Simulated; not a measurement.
Input, command and steps of a relaxation.

```yaml
crystal:
  lattice:
    - [0.0, 4.3477681843, -4.3477681843]
    - [-4.3477681843, 0.0, -4.3477681843]
    - [-4.3477681843, 4.3477681843, 0.0]
  atoms:
    - { symbol: Zr, position: [0.5, 0.5, 0.0] }
    - { symbol: Zr, position: [0.0, 0.5, 0.0] }
    - { symbol: Ru, position: [0.5, 0.0, 0.0] }
    - { symbol: Zr, position: [0.0, 0.0, 0.0] }
    - { symbol: Zr, position: [0.5, 0.5, 0.5] }
    - { symbol: Zr, position: [0.0, 0.5, 0.5] }
    - { symbol: Zr, position: [0.5, 0.0, 0.5] }
    - { symbol: Ru, position: [0.0, 0.0, 0.5] }
basis:
  ecutwfc: 420
kpoints:
  mp_grid: { grid: [8, 8, 8] }
hamiltonian:
  xc: pbe
scf:
  occupations: { method: gaussian, width: 0.1 }
output:
  forces: true
  stress: true
  eigenvalues: true
relax:
  adjacent_minimum: "off"
  f_tol: 0.015
  max_steps: 60
  cell: { stress_tol: 0.15 }
```

```bash
dft run input.yaml --threads 1 --pin off --max-ram 2560MiB --backend cpu --events-out ev --progress --plain --runs-dir out
```

The calculation used DFT PBE, scalar-relativistic, plane waves, PAW.

Of 11 frames 9 are shown, positions in Å and forces in eV/Å; the SCF threshold varies from step to step. Steps run on the plane waves of an earlier cell, with a Pulay correction in the pressure. The basis is chosen afresh for the last frame, the zero of the energies, and at times for earlier ones too; energy and pressure step there, also at an unchanged geometry.

```xyz
8
Lattice="0.0000 4.3478 -4.3478 -4.3478 0.0000 -4.3478 -4.3478 4.3478 0.0000" Properties=species:S:1:pos:R:3:forces:R:3 pbc="T T T" step=1 free_energy_over_end_meV_per_atom=243.75 pressure_GPa=-2.13
Zr   -2.1739    2.1739   -4.3478    0.0000    0.0000    0.0000
Zr   -2.1739    0.0000   -2.1739    0.0000    0.0000    0.0000
Ru    0.0000    2.1739   -2.1739    0.0000    0.0000    0.0000
Zr    0.0000    0.0000    0.0000    0.0000    0.0000    0.0000
Zr   -4.3478    4.3478   -4.3478    0.0000    0.0000    0.0000
Zr   -4.3478    2.1739   -2.1739    0.0000    0.0000    0.0000
Zr   -2.1739    4.3478   -2.1739    0.0000    0.0000    0.0000
Ru   -2.1739    2.1739    0.0000    0.0000    0.0000    0.0000
8
Lattice="0.0951 4.1349 -4.3646 -4.2695 0.0000 -4.2695 -4.3646 4.1349 0.0951" Properties=species:S:1:pos:R:3:forces:R:3 pbc="T T T" step=2 free_energy_over_end_meV_per_atom=211.94 pressure_GPa=2.94
Zr   -2.0872    2.0675   -4.3170    0.0000    0.0000    0.0000
Zr   -2.1347    0.0000   -2.1347    0.0000    0.0000    0.0000
Ru    0.0476    2.0675   -2.1823    0.0000    0.0000    0.0000
Zr    0.0000    0.0000    0.0000    0.0000    0.0000    0.0000
Zr   -4.2695    4.1349   -4.2695    0.0000    0.0000    0.0000
Zr   -4.3170    2.0675   -2.0872    0.0000    0.0000    0.0000
Zr   -2.1347    4.1349   -2.1347    0.0000    0.0000    0.0000
Ru   -2.1823    2.0675    0.0476    0.0000    0.0000    0.0000
8
Lattice="0.1479 3.9223 -4.4757 -4.3278 0.0000 -4.3278 -4.4757 3.9223 0.1479" Properties=species:S:1:pos:R:3:forces:R:3 pbc="T T T" step=3 free_energy_over_end_meV_per_atom=154.44 pressure_GPa=2.71
Zr   -2.0899    1.9612   -4.4017    0.0000    0.0000    0.0000
Zr   -2.1639    0.0000   -2.1639    0.0000    0.0000    0.0000
Ru    0.0740    1.9612   -2.2378    0.0000    0.0000    0.0000
Zr    0.0000    0.0000    0.0000    0.0000    0.0000    0.0000
Zr   -4.3278    3.9223   -4.3278    0.0000    0.0000    0.0000
Zr   -4.4017    1.9612   -2.0899    0.0000    0.0000    0.0000
Zr   -2.1639    3.9223   -2.1639    0.0000    0.0000    0.0000
Ru   -2.2378    1.9612    0.0740    0.0000    0.0000    0.0000
8
Lattice="0.1468 3.7140 -4.5793 -4.4326 0.0000 -4.4326 -4.5793 3.7140 0.1468" Properties=species:S:1:pos:R:3:forces:R:3 pbc="T T T" step=4 free_energy_over_end_meV_per_atom=80.73 pressure_GPa=2.72
Zr   -2.1429    1.8570   -4.5059    0.0000    0.0000    0.0000
Zr   -2.2163    0.0000   -2.2163    0.0000    0.0000    0.0000
Ru    0.0734    1.8570   -2.2897    0.0000    0.0000    0.0000
Zr    0.0000    0.0000    0.0000    0.0000    0.0000    0.0000
Zr   -4.4326    3.7140   -4.4326    0.0000    0.0000    0.0000
Zr   -4.5059    1.8570   -2.1429    0.0000    0.0000    0.0000
Zr   -2.2163    3.7140   -2.2163    0.0000    0.0000    0.0000
Ru   -2.2897    1.8570    0.0734    0.0000    0.0000    0.0000
8
Lattice="0.1000 3.5019 -4.7091 -4.6091 0.0000 -4.6091 -4.7091 3.5019 0.1000" Properties=species:S:1:pos:R:3:forces:R:3 pbc="T T T" step=5 free_energy_over_end_meV_per_atom=20.73 pressure_GPa=2.07
Zr   -2.2546    1.7510   -4.6591    0.0000    0.0000    0.0000
Zr   -2.3046    0.0000   -2.3046    0.0000    0.0000    0.0000
Ru    0.0500    1.7510   -2.3546    0.0000    0.0000    0.0000
Zr    0.0000    0.0000    0.0000    0.0000    0.0000    0.0000
Zr   -4.6091    3.5019   -4.6091    0.0000    0.0000    0.0000
Zr   -4.6591    1.7510   -2.2546    0.0000    0.0000    0.0000
Zr   -2.3046    3.5019   -2.3046    0.0000    0.0000    0.0000
Ru   -2.3546    1.7510    0.0500    0.0000    0.0000    0.0000
8
Lattice="-0.0964 3.4233 -4.7855 -4.8819 0.0000 -4.8819 -4.7855 3.4233 -0.0964" Properties=species:S:1:pos:R:3:forces:R:3 pbc="T T T" step=7 free_energy_over_end_meV_per_atom=1.62 pressure_GPa=0.36
Zr   -2.4891    1.7116   -4.8337    0.0000    0.0000    0.0000
Zr   -2.4409    0.0000   -2.4409    0.0000    0.0000    0.0000
Ru   -0.0482    1.7116   -2.3927    0.0000    0.0000    0.0000
Zr    0.0000    0.0000    0.0000    0.0000    0.0000    0.0000
Zr   -4.8819    3.4233   -4.8819    0.0000    0.0000    0.0000
Zr   -4.8337    1.7116   -2.4891    0.0000    0.0000    0.0000
Zr   -2.4409    3.4233   -2.4409    0.0000    0.0000    0.0000
Ru   -2.3927    1.7116   -0.0482    0.0000    0.0000    0.0000
8
Lattice="-0.0776 3.4419 -4.7788 -4.8564 0.0000 -4.8564 -4.7788 3.4419 -0.0776" Properties=species:S:1:pos:R:3:forces:R:3 pbc="T T T" step=8 free_energy_over_end_meV_per_atom=1.16 pressure_GPa=0.03
Zr   -2.4670    1.7210   -4.8176    0.0000    0.0000    0.0000
Zr   -2.4282    0.0000   -2.4282    0.0000    0.0000    0.0000
Ru   -0.0388    1.7210   -2.3894    0.0000    0.0000    0.0000
Zr    0.0000    0.0000    0.0000    0.0000    0.0000    0.0000
Zr   -4.8564    3.4419   -4.8564    0.0000    0.0000    0.0000
Zr   -4.8176    1.7210   -2.4670    0.0000    0.0000    0.0000
Zr   -2.4282    3.4419   -2.4282    0.0000    0.0000    0.0000
Ru   -2.3894    1.7210   -0.0388    0.0000    0.0000    0.0000
8
Lattice="-0.0776 3.4419 -4.7788 -4.8564 0.0000 -4.8564 -4.7788 3.4419 -0.0776" Properties=species:S:1:pos:R:3:forces:R:3 pbc="T T T" step=9 free_energy_over_end_meV_per_atom=0.03 pressure_GPa=0.15
Zr   -2.4670    1.7210   -4.8176    0.0000    0.0000    0.0000
Zr   -2.4282    0.0000   -2.4282    0.0000    0.0000    0.0000
Ru   -0.0388    1.7210   -2.3894    0.0000    0.0000    0.0000
Zr    0.0000    0.0000    0.0000    0.0000    0.0000    0.0000
Zr   -4.8564    3.4419   -4.8564    0.0000    0.0000    0.0000
Zr   -4.8176    1.7210   -2.4670    0.0000    0.0000    0.0000
Zr   -2.4282    3.4419   -2.4282    0.0000    0.0000    0.0000
Ru   -2.3894    1.7210   -0.0388    0.0000    0.0000    0.0000
8
Lattice="-0.0808 3.4398 -4.7831 -4.8639 0.0000 -4.8639 -4.7831 3.4398 -0.0808" Properties=species:S:1:pos:R:3:forces:R:3 pbc="T T T" step=11 free_energy_over_end_meV_per_atom=0.00 pressure_GPa=0.00
Zr   -2.4723    1.7199   -4.8235    0.0000    0.0000    0.0000
Zr   -2.4319    0.0000   -2.4319    0.0000    0.0000    0.0000
Ru   -0.0404    1.7199   -2.3915    0.0000    0.0000    0.0000
Zr    0.0000    0.0000    0.0000    0.0000    0.0000    0.0000
Zr   -4.8639    3.4398   -4.8639    0.0000    0.0000    0.0000
Zr   -4.8235    1.7199   -2.4723    0.0000    0.0000    0.0000
Zr   -2.4319    3.4398   -2.4319    0.0000    0.0000    0.0000
Ru   -2.3915    1.7199   -0.0404    0.0000    0.0000    0.0000
```

It took 5.7 min on 1 thread of Intel(R) Xeon(R) 6975P-C (Granite Rapids) (shared host), peak memory 0.96 GiB.